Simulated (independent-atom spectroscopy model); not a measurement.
Simulated without chemical shifts from Dirac-Slater cross sections, dipole angular factors and TPP-2M paths; analyser transmission is flat. The TPP-2M gap parameter is set to 0, which shortens the paths if the solid is an insulator. Listed are full shells bound by more than 14 eV, with kinetic energy above 150 eV and area above 1 % of the strongest (a doublet is listed only if both partners pass the cuts on binding and kinetic energy, and then whole if its stronger partner passes 1 %); Auger lines and the 2s levels of N, O and F are left out, and shallow levels are bands in real solids. Conditions: photon energy 1486.7 eV, 60° between source and analyser; density 4.089 g/cm³.

Question: Which composition gives this spectrum?

| binding energy (eV) | relative intensity |
| --- | --- |
| 23.1 | 14.8 |
| 24.4 | 7.7 |
| 43.8 | 8.2 |
| 72.6 | 8.2 |
| 117.8 | 12.1 |
| 155.8 | 78.4 |
| 157.7 | 54.0 |
| 298.8 | 100.0 |
| 310.6 | 51.0 |
| 392.0 | 40.5 |

In this model the signal per atom, relative to the largest, is 1.00 for the peak at 298.8, 0.181 for the peak at 117.8.

A. YAl₂
B. YAl
C. Y₃Al
D. Y₃Al₂

Answer: D. Assignments: 23.1 Y 4p3/2, 24.4 Y 4p1/2, 43.8 Y 4s, 72.6 Al 2p, 117.8 Al 2s, 155.8 Y 3d5/2, 157.7 Y 3d3/2, 298.8 Y 3p3/2, 310.6 Y 3p1/2, 392.0 Y 3s. Intensity over signal per atom gives Y 100.0/1.00 ≈ 100, Al 12.1/0.181 ≈ 67, in the ratio 3 : 2.
